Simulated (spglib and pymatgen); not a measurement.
## Mg2Ga5 in I4/mmm

```cif
data_Ga20Mg8
_chemical_formula_sum 'Mg8 Ga20'
_space_group_name_H-M_alt 'I4/mmm'
_space_group_IT_number 139
_space_group_name_Hall '-I 4 2'
_cell_length_a 8.57374
_cell_length_b 8.57374
_cell_length_c 7.06171
_cell_angle_alpha 90.000
_cell_angle_beta 90.000
_cell_angle_gamma 90.000
loop_
_atom_site_label
_atom_site_type_symbol
_atom_site_symmetry_multiplicity
_atom_site_Wyckoff_symbol
_atom_site_fract_x
_atom_site_fract_y
_atom_site_fract_z
_atom_site_occupancy
Mg1 Mg 8 h 0.29906 0.29906 0.00000 1
Ga1 Ga 16 n 0.00000 0.29760 0.18212 1
Ga2 Ga 4 e 0.00000 0.00000 0.29422 1
```

### Question
How many optical modes are there at Γ, of which symmetry, and which show in IR and Raman spectra?

### Answer
Point group 4/mmm, 14 atoms in the primitive cell, 42 modes. Γ = 4A1g + 2A2g + 3B1g + 2B2g + 5Eg + A1u + 4A2u + 2B1u + 2B2u + 6Eu. Acoustic: A2u + Eu. IR active: 3A2u + 5Eu. Raman active: 4A1g + 3B1g + 2B2g + 5Eg. Silent: 2A2g + A1u + 2B1u + 2B2u. (Labels as in phonopy's character tables, standard setting.)

### Question
State what symmetry allows for the dielectric, piezoelectric and elastic tensors.

### Answer
```
Quantity                                                                               Result
------------------------  -------------------------------------------------------------------
Point group                                                                             4/mmm
Centre of inversion                                                                       yes
Chiral (Sohncke) group                                                                     no
Spontaneous polarisation                                                            forbidden
Dielectric tensor                                       2 independent; non-zero ε11, ε22, ε33
Piezoelectric tensor                                                                 all zero
Elastic tensor            6 independent; non-zero C11, C12, C13, C22, C23, C33, C44, C55, C66
```

(Cartesian frame: a along x, b in the xy plane; Voigt indices.)

The structure is the DFT-relaxed one (GGA, GGA+U or r2SCAN) of Materials Project entry mp-27668. Analysis: spglib and pymatgen, 0.01 Å.
